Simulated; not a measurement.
Task: Each is relaxed and computed with an electronic-structure code at the r²SCAN level (PAW). Which is the only one with a gap?
A. NbSiAs, P4/nmm (Nb on 2c, Si on 2a, As on 2c)
B. Ta5As4, I4/m (Ta on 8h, Ta on 2a, As on 8h)
C. BAs, P-6m2 (B on 1a, As on 1f)
D. Te3As2, C2/m (Pearson symbol mS20)

Result: D, Te3As2, C2/m (Pearson symbol mS20). Te3As2: gap 0.52 eV (indirect); Ta5As4: metal; NbSiAs: metal; BAs: metal. Constructed cells (a structure type filled with these elements, in neither database checked): BAs, P-6m2 (B on 1a, As on 1f). Not the usual ambient phase: BAs, P-6m2 (B on 1a, As on 1f). Standing as an ambient phase not checked: Te3As2, C2/m (Pearson symbol mS20); Ta5As4, I4/m (Ta on 8h, Ta on 2a, As on 8h); NbSiAs, P4/nmm (Nb on 2c, Si on 2a, As on 2c). Weakly bound layers, chains or molecules computed without a dispersion correction, so cells and soft constants are ill determined: Te3As2, C2/m (Pearson symbol mS20). All cells were relaxed under the symmetry of their starts (and spin orders); stability against distortions was not tested throughout. Rows with no word on spin ran without spin polarisation. Spin–orbit coupling is left out wherever it is not named.

Potentials: the earlier of the program's two PAW sets. The files were generated under PBE; for other functionals the program regenerates the frozen cores, and for LDA and PBEsol the local potential too.
